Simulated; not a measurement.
A plane-wave DFT run (scalar-relativistic PAW potentials unless the input names others): input and command.

```yaml
crystal:
  lattice:
    - [4.9327797198, 0.0, 0.0]
    - [0.0, 4.9327797198, 0.0]
    - [0.0, 0.0, 4.9327797198]
  atomss:
    - { symbol: Os, position: [0.0, 0.0, 0.0] }
    - { symbol: Os, position: [0.5, 0.5, 0.5] }
    - { symbol: Ir, position: [0.0, 0.5, 0.25] }
    - { symbol: Ir, position: [0.0, 0.5, 0.75] }
    - { symbol: Ir, position: [0.25, 0.0, 0.5] }
    - { symbol: Ir, position: [0.75, 0.0, 0.5] }
    - { symbol: Ir, position: [0.5, 0.75, 0.0] }
    - { symbol: Ir, position: [0.5, 0.25, 0.0] }
basis:
  ecutwfc: 420
kpoints:
  mp_grid: { grid: [8, 8, 8] }
hamiltonian:
  xc: pbe
scf:
  occupations: { method: gaussian, width: 0.1 }
  max_iter: 80
output:
  forces: true
  eigenvalues: true
  stress: true
```

```bash
dft run input.yaml --threads 1 --pin off --max-ram 2560MiB --backend cpu --events-out ev --progress --plain --runs-dir out
```

Q: What will the program do with this input?

A: The program refuses it, because of a misspelt key (the key crystal.atoms typed as atomss). With the key spelt rightly it is accepted.

Abridged log:
```
Error: YAML parse error: error: line 6 column 3: unknown field `atomss`, expected one of checkpoint, saddle_side, structure_sha256, lattice, periodic, space_group, setting, atoms, reduce_to_primitive, conventional_axes, supercell, defects, symmetry, host
 --> <input>:6:3
  |
4 |     - [0.0, 4.9327797198, 0.0]
5 |     - [0.0, 0.0, 4.9327797198]
6 |   atomss:
  |   ^ unknown field `atomss`, expected one of checkpoint, saddle_side, structure_sha256, lattice, periodic, space_group, setting, atoms, reduce_to_primitive, conventional_axes, supercell, defects, symmetry, host
7 |     - { symbol: Os, position: [0.0, 0.0, 0.0] }
8 |     - { symbol: Os, position: [0.5, 0.5, 0.5] }
  |
```